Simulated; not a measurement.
BaSe:
```cif
data_Ba4Se4
_chemical_formula_sum 'Ba4 Se4'
_space_group_name_H-M_alt 'Fm-3m'
_space_group_IT_number 225
_space_group_name_Hall '-F 4 2 3'
_cell_length_a 6.64706
_cell_length_b 6.64706
_cell_length_c 6.64706
_cell_angle_alpha 90.000
_cell_angle_beta 90.000
_cell_angle_gamma 90.000
loop_
_atom_site_label
_atom_site_type_symbol
_atom_site_symmetry_multiplicity
_atom_site_Wyckoff_symbol
_atom_site_fract_x
_atom_site_fract_y
_atom_site_fract_z
_atom_site_occupancy
Ba1 Ba 4 a 0.00000 0.00000 0.00000 1
Se1 Se 4 b 0.50000 0.50000 0.50000 1
```
(The calculation used a cell of 2 atoms; values per cell refer to that cell.)

This is the r²SCAN-relaxed structure.

**Question.** All from r²SCAN (plane waves, PAW), unless another level is named. Estimate the Young's modulus.

**Answer.** 57.4 GPa.

**Question.** What about the elastic constants (relaxed ions, GPa)?

**Answer.** C11 = 88.0, C12 = 14.0, C44 = 16.4.

**Question.** Next, the highest zone-centre frequency (without LO–TO term)?

**Answer.** 13.2 meV.

The cell was relaxed with r²SCAN under the symmetry of its start; phonons on a q-mesh show no instability. Spin–orbit coupling is left out wherever it is not named.

Potentials: the later of the program's two PAW sets.
